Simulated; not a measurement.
Input file for the unnamed code:

Unnamed-code input:
```yaml
crystal:
  lattice:
    - [5.3528083777, 2.0228991446, 0.0]
    - [-5.3528083777, 2.0228991446, 0.0]
    - [-1.6860793325, 0.0, 7.2528688223]
  atoms:
    - { symbol: La, position: [0.8355490501, 0.1644509499, 0.2004995815] }
    - { symbol: La, position: [0.1644509499, 0.8355490501, 0.7995004185] }
    - { symbol: Co, position: [0.5413419865, 0.4586580135, 0.1543411396] }
    - { symbol: Co, position: [0.4586580135, 0.5413419865, 0.8456588604] }
    - { symbol: N, position: [0.3669491264, 0.6330508736, 0.0265532265] }
    - { symbol: N, position: [0.6330508736, 0.3669491264, 0.9734467735] }
    - { symbol: N, position: [0.6057327509, 0.3942672491, 0.3793391007] }
    - { symbol: N, position: [0.3942672491, 0.6057327509, 0.6206608993] }
    - { symbol: N, position: [0.350618536, 0.649381464, 0.461627832] }
    - { symbol: N, position: [0.649381464, 0.350618536, 0.538372168] }
kpoints:
  mp_grid: { grid: [7, 7, 4] }
hamiltonian:
  xc: r2scan
  pseudopotentials: { kind: paw }
scf:
  occupations: { method: gaussian, width: 0.01 }
relax:
  f_tol: 0.01
  max_steps: 60
  cell: { stress_tol: 0.015 }
output: { eigenvalues: true }
```

Output (shortened):

```
Relaxation: its limit of steps is 60 (relax.max_steps)
Pseudopotentials: kind: paw
Pseudopotential: La, paw, valence charge 11
Pseudopotential: Co, paw, valence charge 17
Pseudopotential: N, paw, valence charge 5
Functional definition: r2SCAN
Crystal: 10 atoms, lattice volume = 157.071 Å³
Basis set: ecut = 500 eV, 4015 PW (Γ), exchange–correlation on 180×180×240 points (64 copies of the dense FFT grid, shifted against one another)
Bands: 53, of which v1, the nominal top of the filled ones, is band 43 counted from 1 (42 counted from 0)
Symmetry: 4 space group operations
Space group: C2/m (ITA 12), of the structure as read, at distance tolerance 5.4e-5 Å
k-points: 60 of 196
PAW frozen core: La, regenerated for the run's functional
PAW frozen core: Co, regenerated for the run's functional
PAW frozen core: N, regenerated for the run's functional
Initial wavefunctions: pseudopotential atomic-orbital guess
Eigensolver: davidson
Functional: x = r2scan, c = r2scan; τ floored in thin density (d = 2e-4 eV/Å³)
all-band conjugate gradients solve this SCF's bands
SCF 1 converged in 13 iterations: F = -25107.401693 eV  dr2 = 2.73e-8
relax step   1: F+E_penalty+E_count = -25107.40169269 eV  Δ(F+E_penalty+E_count) = +0.000e0 eV  max|allowed force component| = 1.015e-2 eV/Å  Δτ_max = 0.0000 Å  P = +0.019 GPa  Ω = 157.071 Å³  (13 SCF iters, dr2 threshold 1.00e-7 eV, accepted)
density extrapolation: transplant  |δρ|_rms = 6.148e-2 e/Å³  SAD shift = 1.162e-3 e/Å³
Crystal: 10 atoms, lattice volume = 157.154 Å³
Initial density: handed on by an earlier stage of this run
Initial wavefunctions: those handed on with the density
SCF 2 converged in 8 iterations: F = -25107.401647 eV  dr2 = 1.02e-9
relax step   2: F+E_penalty+E_count = -25107.40164686 eV  Δ(F+E_penalty+E_count) = +4.583e-5 eV  max|allowed force component| = 1.473e-2 eV/Å  Δτ_max = 0.0014 Å  P = -0.004 GPa  Ω = 157.154 Å³  energy of the carried Pulay correction = -4.084e-5 eV  (8 SCF …
density extrapolation: transplant  |δρ|_rms = 6.147e-2 e/Å³  SAD shift = 1.071e-3 e/Å³
Crystal: 10 atoms, lattice volume = 157.100 Å³
SCF 3 converged in 11 iterations: F = -25107.401690 eV  dr2 = 6.12e-12
relax step   3: F+E_penalty+E_count = -25107.40168970 eV  Δ(F+E_penalty+E_count) = +2.995e-6 eV  max|allowed force component| = 3.844e-3 eV/Å  Δτ_max = 0.0004 Å  P = +0.003 GPa  Ω = 157.100 Å³  energy of the carried Pulay correction = -1.445e-5 eV  (11 SCF iters, accepted)
density extrapolation: transplant  |δρ|_rms = 6.148e-2 e/Å³  SAD shift = 8.136e-4 e/Å³
Crystal: 10 atoms, lattice volume = 157.115 Å³
SCF 4 converged in 7 iterations: F = -25107.401686 eV  dr2 = 2.11e-10
relax step   4: F+E_penalty+E_count = -25107.40168618 eV  Δ(F+E_penalty+E_count) = +3.523e-6 eV  max|allowed force component| = 2.207e-3 eV/Å  Δτ_max = 0.0003 Å  P = -0.002 GPa  Ω = 157.115 Å³  energy of the carried Pulay correction = -2.169e-5 eV  (7 SCF …
Crystal: 10 atoms, lattice volume = 157.115 Å³
Initial wavefunctions: pseudopotential atomic-orbital guess (no wavefunctions were taken with the density)
SCF 5 converged in 9 iterations: F = -25107.401703 eV  dr2 = 6.04e-12
relax step   5: F+E_penalty+E_count = -25107.40170293 eV  Δ(F+E_penalty+E_count) = -1.675e-5 eV  max|allowed force component| = 2.206e-3 eV/Å  Δτ_max = 0.0000 Å  P = -0.002 GPa  Ω = 157.115 Å³  stress off target by 6.70e-3 GPa  SCF on the basis re-selected at …
SCF converged after 9 iterations
Free energy (F): -25107.401703 eV
Harris-Foulkes:  -25107.401703 eV  (|F-HF|=3.64e-12)
Internal energy: -25107.401703 eV  (E = F + TS)
E sigma→0 (E₀):  -25107.401703 eV
Fermi energy:    10.126277 eV
--- Per-component energies (eV) ---
  E_band       = -989.476175
  E_kinetic    = 2076.239042
  E_local      = -12245.789144  (includes V_loc(G=0)·N_el)
  E_nonlocal   = 1379.528520
  E_hartree    = 5134.741032
  E_xc         = -932.726132
  E_vxc        = -1284.630243  (∫ρ·V_xc dr)
  E_paw        = -14697.789771  (= ΣΔE_a)
  E_vpaw       = -1261.592830  (= ΣTr[D̂ρ^β])
  E_aug_tail   = 0.000172  (compensation charges beyond the density's cutoff)
  E_vtau       = 77.286366  (kinetic-family band-sum trace: ∫τ·v_τ [+ j·A + Jᵃ·Aᵃ] dr)
  E_ewald      = -5820.974648
  E_core_change = -0.630775  (= ΣΔE_core)
  E_smearing   =  0.000000  (= −TS)
  E_closure    =  0.000000  (closes the sum)
  Σ components = -25107.401703   (vs F -25107.401703, Δ=0.00e0)
--- Forces (eV/Å), atoms counted from 1 ---
  atom   1  La     0.00009365     0.00000000     0.00084814
  atom   2  La    -0.00009365     0.00000000    -0.00084814
  atom   3  Co     0.00024808     0.00000000    -0.00044931
  atom   4  Co    -0.00024808     0.00000000     0.00044931
  atom   5  N      0.00010396     0.00000000     0.00014689
  atom   6  N     -0.00010396     0.00000000    -0.00014689
  atom   7  N     -0.00220641     0.00000000     0.00003568
  atom   8  N      0.00220641     0.00000000    -0.00003568
  atom   9  N     -0.00211703     0.00000000    -0.00001407
  atom  10  N      0.00211703     0.00000000     0.00001407
  max |Σ_I F_I| component: 4.34e-19 eV/Å
--- Stress (GPa, compression-positive) ---
       -0.004382       0.000000       0.004857
        0.000000      -0.004594       0.000000
        0.004856       0.000000       0.003457
  P = ⅓ Tr σ = -0.0018 GPa (-0.018 kbar)
  The stress holds the Pulay correction. Without it, at fixed plane waves, as pw.x and ABINIT print it: P = -0.0808 GPa
  The stress includes an estimate of the error left by incomplete SCF convergence (largest component  0.0000 GPa …
--- Band table (eV; the first three rows and the last of 60) ---
  k-point 0: bands = ["-88.8304", "-88.8002", "-51.4145", "-51.1851", "-50.7336", "-50.7040", "-50.0285", "-50.0043", "-23.6985", "-23.5955", "-14.3848", "-14.1000", "-8.3346", "-7.7907", "-7.1087", "-7.0069", "-6.8558", "-6.7800", "-4.5955", "-4.5523", …
  k-point 1: bands = ["-88.8304", "-88.8002", "-51.4145", "-51.1851", "-50.7336", "-50.7040", "-50.0285", "-50.0043", "-23.6974", "-23.5967", "-14.3837", "-14.1013", "-8.3303", "-7.7865", "-7.1093", "-7.0071", "-6.8423", "-6.7799", "-4.6829", "-4.5750", …
  k-point 2: bands = ["-88.8304", "-88.8002", "-51.4144", "-51.1851", "-50.7336", "-50.7040", "-50.0285", "-50.0043", "-23.6963", "-23.5979", "-14.3827", "-14.1027", "-8.3260", "-7.7831", "-7.1077", "-7.0072", "-6.8291", "-6.7797", "-4.7752", "-4.5869", …
  k-point 59: bands = ["-88.8304", "-88.8002", "-51.4145", "-51.1851", "-50.7336", "-50.7040", "-50.0285", "-50.0043", "-23.6949", "-23.5957", "-14.2817", "-14.2145", "-8.2834", "-7.9729", "-7.1296", "-7.0061", "-6.8486", "-6.7802", "-4.7614", "-4.2133", …
  band table: 53 of 53 bands, residual norms ≤ 1.0e-3 eV
--- Relaxed structure (4 steps of the walk, 3 accepted, 1 SCFs on fresh bases) ---
  F+E_penalty+E_count = -25107.40170293 eV   max|allowed force component| = 2.206e-3 eV/Å   (the final SCF, on the basis selected at the relaxed cell)
to start a new deck from the relaxed geometry:
  cell:  # Å, volume = 157.1149 Å³
    - [5.353583676906451, 2.0228886093930574, 0.0010736103483837082]
    - [-5.353583676906451, 2.0228886093930574, -0.0010736103483837082]
    - [-1.6848688391295326, 0.0, 7.253551622924434]
  atoms:
    - { symbol: La, position: [0.83550946082456, 0.16449053917544024, 0.20041113453383624] }
    - { symbol: La, position: [0.16449053917544026, 0.83550946082456, 0.7995888654661637] }
    - { symbol: Co, position: [0.5413303951518433, 0.4586696048481569, 0.15435640095445455] }
    - { symbol: Co, position: [0.4586696048481569, 0.5413303951518432, 0.8456435990455455] }
    - { symbol: N, position: [0.3669278655822395, 0.6330721344177608, 0.026516343774197256] }
    - { symbol: N, position: [0.6330721344177608, 0.3669278655822395, 0.9734836562258028] }
    - { symbol: N, position: [0.6057113240912081, 0.39428867590879224, 0.37932795062824426] }
    - { symbol: N, position: [0.3942886759087922, 0.605711324091208, 0.6206720493717558] }
    - { symbol: N, position: [0.35062224394130165, 0.6493777560586985, 0.4616988935581473] }
    - { symbol: N, position: [0.6493777560586985, 0.3506222439413017, 0.5383011064418528] }
```

Cost: very roughly 9 core-minutes on shared cores.

The first step of the workflow began from a Materials Project structure, measured or hypothetical; the Crystallography Open Database copy checked does not list it. Its standing as an ambient phase is unchecked. The cell was relaxed with r²SCAN under the symmetry of its start; its stability against distortions is not shown here. The run is not spin-polarised. Spin–orbit coupling is left out wherever it is not named.

Potentials: the later of the program's two PAW sets.

The unnamed code is a plane-wave DFT program.
